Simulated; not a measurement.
PtS (NiAs type, P6_3/mmc), DFT-PBEsol with PAW potentials, all energies at zero smearing, with the estimated change up to a 700 eV cutoff added, with one set of potentials and settings (totals compare only within such a set). Cell of 4 atoms (2 Pt, 2 S): -26540.532 eV.

```
element             reference phase  E (eV/atom)
-------  --------------------------  -----------
Pt       Fm-3m, 1 atoms in the cell  -12385.3838
S        Fddd, 32 atoms in the cell    -884.8925
```

Formation energy per atom, worked out: (-26540.532 − 2×(-12385.3838) − 2×(-884.8925))/4 = 0.005 eV/atom (1 kJ per mol of atoms), at 0 K, without zero-point energy or fitted corrections.

The start of the workflow was typed in or built on a structure type; neither database checked (COD, Materials Project) lists it. COD files the formula under space group No. 131. Its standing as an ambient phase is unchecked. The cell was relaxed with PBEsol under the symmetry of its start; its stability against distortions is not shown here. The run is not spin-polarised. The references are the lowest solids computed at this level, not always the standard phases. Scalar-relativistic: spin–orbit coupling is off unless named, which matters more the heavier the elements.

Potentials: the earlier of the program's two PAW sets. The files were generated under PBE; for other functionals the program regenerates the frozen cores, and for LDA and PBEsol the local potential too.
